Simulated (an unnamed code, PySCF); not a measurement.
C2H2F2 (SMILES C=C(F)F): properties at several levels of theory

| quantity | value | level | conditions |
|---|---|---|---|
| dipole moment | 1.02 D | PBE/def2-TZVPD, PySCF | [1] |
| dipole moment | 1.17 D | PBE0/def2-TZVPD, PySCF | [1] |
| highest occupied level | -6.44 eV | PBE/def2-TZVPD, PySCF | [1] |
| highest occupied level | -7.74 eV | PBE0/def2-TZVPD, PySCF | [1] |
| mean static polarisability | 29.6 bohr³ | PBE/def2-TZVPD, PySCF | [1] |
| mean static polarisability | 28.5 bohr³ | PBE0/def2-TZVPD, PySCF | [1] |
| orbital gap | 5.76 eV | PBE/def2-TZVPD, PySCF | [1] |
| orbital gap | 8.08 eV | PBE0/def2-TZVPD, PySCF | [1] |
| atomisation energy | 586.7 kcal/mol | CCSD(T)/CBS(cc-pVQZ,cc-pV5Z) + [CCSDT(Q) - CCSD(T)]/cc-pVDZ + core + X2C, the unnamed code | [2] |
| atomisation energy De | 2449.3 kJ/mol | RI-MP2/CBS(aug-cc-pVTZ,aug-cc-pVQZ)+[CCSD(T)-MP2]/aug-cc-pVTZ, the unnamed code | [3] |
| dipole moment | 1.38 D | measured (NIST CCCBDB, as tabulated in the package chemicals) | [4] |

[1] gas phase, geometry PBE0-D3(BJ)/def2-SVP. [2] electronic, to ground-state atoms. No spin-orbit coupling. [3] geometry B3LYP-D3(BJ)/def2-TZVP (unnamed code). Frozen core, no spin-orbit coupling. [4] gas phase.

Read each number with its level of theory.
